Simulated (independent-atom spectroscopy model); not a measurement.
Ion backscattering of NdTi₃FeCu₃O₁₂

Material: NdTi₃FeCu₃O₁₂, density 5.736 g/cm³ (from a DFT-relaxed cell). Calculated for a thin film: kinematic factor at the mean atomic weight, Rutherford cross section in the laboratory frame with L'Ecuyer screening, area = atoms × cross section. Energy loss, isotope splitting and nuclear resonances are left out, resolution is ideal, and atoms about as light as the ion give no peak.

Input settings:

```yaml
task: "rbs"
elements: ["Nd", "Ti", "Fe", "Cu", "O"]
counts: [1, 3, 1, 3, 12]
density: 5.736   # g/cm^3
ion: "Li"
ion_energy: 3.0   # MeV
scattering_angle: 120   # deg
```

Conditions: 3 MeV ⁷Li ions, scattering angle 120°.

```tsv
energy (keV)	assignment	relative intensity	kinematic factor	cross section (b/sr)
722	O	16.9	0.2407	0.115
1926	Ti	39.8	0.6419	1.08
2053	Fe	18.6	0.6844	1.52
2151	Cu	69.8	0.7169	1.90
2592	Nd	100.0	0.8641	8.17
```
